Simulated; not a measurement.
An unnamed-code run. Input:

Unnamed-code input:
```yaml
crystal:
  lattice:
    - [5.8888677671, 0.0, 0.0]
    - [0.0, 5.8888677671, 0.0]
    - [0.0, 0.0, 3.389838528]
  atoms:
    - { symbol: B, position: [0.3227227025, 0.6772772975, 0.0] }
    - { symbol: B, position: [0.6772772975, 0.3227227025, 0.0] }
    - { symbol: B, position: [0.8227227025, 0.8227227025, 0.5] }
    - { symbol: B, position: [0.1772772975, 0.1772772975, 0.5] }
    - { symbol: As, position: [0.3186133756, 0.3186133756, 0.0] }
    - { symbol: As, position: [0.6813866244, 0.6813866244, 0.0] }
    - { symbol: As, position: [0.1813866244, 0.8186133756, 0.5] }
    - { symbol: As, position: [0.8186133756, 0.1813866244, 0.5] }
kpoints:
  mp_grid: { grid: [5, 5, 8] }
basis: { xc_grid: 2 }
hamiltonian:
  xc: pbe
  pseudopotentials: { kind: paw }
scf:
  occupations: { method: gaussian, width: 0.01 }
relax:
  f_tol: 0.01
  max_steps: 60
  cell: { stress_tol: 0.015 }
output: { eigenvalues: true }
```

Output (shortened):

```
Relaxation: its limit of steps is 60 (relax.max_steps)
Pseudopotentials: kind: paw
Pseudopotential: B, paw, valence charge 3
Pseudopotential: As, paw, valence charge 15
Functional definition: PBE
Crystal: 8 atoms, lattice volume = 117.555 Å³
Basis set: ecut = 420 eV, 2271 PW (Γ), exchange–correlation on 80×80×48 points (8 copies of the dense FFT grid, shifted against one another)
Bands: 44, of which v1, the nominal top of the filled ones, is band 36 counted from 1 (35 counted from 0)
Symmetry: 16 space group operations
Space group: P42/mnm (ITA 136), of the structure as read, at distance tolerance 4.9e-5 Å
k-points: 30 of 200
Initial wavefunctions: pseudopotential atomic-orbital guess
Eigensolver: davidson
Functional: x = pbe(κ = 0.804, μ = 0.2195149727645171), c = pbe(β = 0.06672455060314922)
all-band conjugate gradients solve this SCF's bands
SCF 1 converged in 7 iterations: F = -20047.473265 eV  dr2 = 4.08e-9
relax step   1: F+E_penalty+E_count = -20047.47326494 eV  Δ(F+E_penalty+E_count) = +0.000e0 eV  max|allowed force component| = 1.253e-3 eV/Å  Δτ_max = 0.0000 Å  P = -0.004 GPa  Ω = 117.555 Å³  (7 SCF iters, dr2 threshold 1.00e-7 eV, accepted)
density extrapolation: transplant  |δρ|_rms = 4.803e-2 e/Å³  SAD shift = 8.542e-4 e/Å³
Crystal: 8 atoms, lattice volume = 117.556 Å³
Initial density: handed on by an earlier stage of this run
Initial wavefunctions: those handed on with the density
SCF 2 converged in 4 iterations: F = -20047.473264 eV  dr2 = 5.22e-10
relax step   2: F+E_penalty+E_count = -20047.47326396 eV  Δ(F+E_penalty+E_count) = +9.847e-7 eV  max|allowed force component| = 9.458e-4 eV/Å  Δτ_max = 0.0002 Å  P = -0.001 GPa  Ω = 117.556 Å³  energy of the carried Pulay correction = -5.309e-8 eV  (4 SCF …
density extrapolation: transplant  |δρ|_rms = 4.803e-2 e/Å³  SAD shift = 4.763e-4 e/Å³
Crystal: 8 atoms, lattice volume = 117.554 Å³
SCF 3 converged in 6 iterations: F = -20047.473267 eV  dr2 = 7.67e-13
relax step   3: F+E_penalty+E_count = -20047.47326719 eV  Δ(F+E_penalty+E_count) = -2.245e-6 eV  max|allowed force component| = 1.078e-4 eV/Å  Δτ_max = 0.0001 Å  P =  0.000 GPa  Ω = 117.554 Å³  energy of the carried Pulay correction = +1.146e-6 eV  (6 SCF iters, accepted)
Crystal: 8 atoms, lattice volume = 117.554 Å³
Initial wavefunctions: pseudopotential atomic-orbital guess (no wavefunctions were taken with the density)
SCF 4 converged in 4 iterations: F = -20047.473268 eV  dr2 = 5.00e-12
relax step   4: F+E_penalty+E_count = -20047.47326797 eV  Δ(F+E_penalty+E_count) = -7.814e-7 eV  max|allowed force component| = 1.085e-4 eV/Å  Δτ_max = 0.0000 Å  P =  0.000 GPa  Ω = 117.554 Å³  stress off target by 8.68e-4 GPa  SCF on the basis re-selected at …
SCF converged after 4 iterations
Stability not checked: this state was not tested for a lower state beside it, because too few of the mixer's solves of this state at the end of the SCF gave a …
Free energy (F): -20047.473268 eV
Harris-Foulkes:  -20047.473268 eV  (|F-HF|=7.28e-12)
Internal energy: -20047.473268 eV  (E = F + TS)
E sigma→0 (E₀):  -20047.473268 eV
Fermi energy:    10.562401 eV
--- Per-component energies (eV) ---
  E_band       = -914.921811
  E_kinetic    = 603.326188
  E_local      = -7211.831947  (includes V_loc(G=0)·N_el)
  E_nonlocal   = -2631.202639
  E_hartree    = 3942.146734
  E_xc         = -443.663476
  E_vxc        = -467.826199  (∫ρ·V_xc dr)
  E_paw        = -7660.737549  (= ΣΔE_a)
  E_vpaw       = 908.319312  (= ΣTr[D̂ρ^β])
  E_aug_tail   = 0.000023  (compensation charges beyond the density's cutoff)
  E_ewald      = -6645.510602
  E_smearing   =  0.000000  (= −TS)
  E_closure    =  0.000000  (closes the sum)
  Σ components = -20047.473268   (vs F -20047.473268, Δ=0.00e0)
--- Forces (eV/Å), atoms counted from 1 ---
  atom   1  B      0.00010851    -0.00010851     0.00000000
  atom   2  B     -0.00010851     0.00010851     0.00000000
  atom   3  B      0.00010851     0.00010851     0.00000000
  atom   4  B     -0.00010851    -0.00010851     0.00000000
  atom   5  As     0.00009880     0.00009880     0.00000000
  atom   6  As    -0.00009880    -0.00009880     0.00000000
  atom   7  As    -0.00009880     0.00009880     0.00000000
  atom   8  As     0.00009880    -0.00009880     0.00000000
  max |Σ_I F_I| component: 5.20e-18 eV/Å
--- Stress (GPa, compression-positive) ---
       -0.000868       0.000000       0.000000
        0.000000      -0.000868       0.000000
        0.000000       0.000000       0.000368
  P = ⅓ Tr σ = -0.0005 GPa (-0.005 kbar)
  The stress holds the Pulay correction. Without it, at fixed plane waves, as pw.x and ABINIT print it: P = -0.0928 GPa
  The stress includes an estimate of the error left by incomplete SCF convergence (largest component  0.0000 GPa; it does not cover the PAW one-centre terms).
--- Band table (eV; the first three rows and the last of 30) ---
  k-point 0: bands = ["-25.7627", "-25.7627", "-25.7598", "-25.7589", "-25.7573", "-25.7563", "-25.7544", "-25.7523", "-25.7523", "-25.7512", "-25.7508", "-25.7504", "-25.7504", "-25.7500", "-25.7380", "-25.7375", "-25.7375", "-25.7344", "-25.7344", …
  k-point 1: bands = ["-25.7628", "-25.7628", "-25.7597", "-25.7594", "-25.7563", "-25.7556", "-25.7540", "-25.7512", "-25.7512", "-25.7512", "-25.7505", "-25.7505", "-25.7500", "-25.7499", "-25.7382", "-25.7374", "-25.7374", "-25.7345", "-25.7345", …
  k-point 2: bands = ["-25.7629", "-25.7629", "-25.7606", "-25.7584", "-25.7565", "-25.7549", "-25.7527", "-25.7520", "-25.7510", "-25.7510", "-25.7486", "-25.7486", "-25.7479", "-25.7465", "-25.7385", "-25.7373", "-25.7373", "-25.7341", "-25.7341", …
  k-point 29: bands = ["-25.7649", "-25.7646", "-25.7579", "-25.7573", "-25.7562", "-25.7562", "-25.7555", "-25.7553", "-25.7501", "-25.7498", "-25.7463", "-25.7462", "-25.7417", "-25.7416", "-25.7386", "-25.7382", "-25.7364", "-25.7363", "-25.7318", …
  band table: 44 of 44 bands, residual norms ≤ 1.0e-3 eV
--- Relaxed structure (3 steps of the walk, 2 accepted, 1 SCFs on fresh bases) ---
  F+E_penalty+E_count = -20047.47326797 eV   max|allowed force component| = 1.085e-4 eV/Å   (the final SCF, on the basis selected at the relaxed cell)
to start a new deck from the relaxed geometry:
  cell:  # Å, volume = 117.5535 Å³
    - [5.889047963265371, 0.0, 0.0]
    - [0.0, 5.889047963265371, 0.0]
    - [0.0, 0.0, 3.3895770243230445]
  atoms:
    - { symbol: B, position: [0.3227319262487244, 0.6772680737512756, 0.0] }
    - { symbol: B, position: [0.6772680737512756, 0.3227319262487244, 0.0] }
    - { symbol: B, position: [0.8227319262487245, 0.8227319262487245, 0.5000000000000001] }
    - { symbol: B, position: [0.17726807375127568, 0.17726807375127568, 0.5000000000000001] }
    - { symbol: As, position: [0.31862165414997373, 0.31862165414997373, 0.0] }
    - { symbol: As, position: [0.6813783458500262, 0.6813783458500262, 0.0] }
    - { symbol: As, position: [0.18137834585002635, 0.8186216541499739, 0.5000000000000001] }
    - { symbol: As, position: [0.8186216541499739, 0.18137834585002635, 0.5000000000000001] }
```

Cost: roughly 30 core-seconds on shared cores.

Space group P4_2/mnm. The start of the workflow was typed in or built on a structure type; neither database checked (COD, Materials Project) lists it. It is not the phase usual at ambient conditions (space group No. 216). The cell was relaxed with PBE under the symmetry of its start; its stability against distortions is not shown here. Scalar-relativistic: spin–orbit coupling is off unless named, which matters more the heavier the elements.

Potentials: the later of the program's two PAW sets.

The unnamed code is a plane-wave DFT program.
